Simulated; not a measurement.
GaSb in space group Immm (No. 71; Ga on 2c, Sb on 2a) at seven volumes, plane-wave PAW LDA, shape and atoms relaxed at each. One row is withheld.

```csv
V (Å³/atom),P (GPa)
20.469,8.14
21.143,?
21.818,2.25
22.493,0.00
23.168,-1.83
23.843,-3.41
24.517,-4.75
```

**Question.** Fit the shown pressures and predict the withheld one.

**Answer.** P = (3/2)B₀(x^(7/2) − x^(5/2))[1 + (3/4)(B′ − 4)(x − 1)] with x = (V₀/V)^(2/3). Least squares on the six rows gives V₀ = 22.499 Å³/atom, B₀ = 68.1 GPa, B′ = 4.94. At V = 21.143, x = 1.0423 and P = 4.94 GPa. The run itself gave 4.94 GPa.

The start of the workflow was typed in or built on a structure type; the Crystallography Open Database copy checked does not list it. It is not the phase usual at ambient conditions (space group No. 216). The LDA relaxation kept the symmetry of its start; of distortions, only those at the zone centre were tested. Scalar-relativistic: spin–orbit coupling is off unless named, which matters more the heavier the elements.

Potentials: the later of the program's two PAW sets.
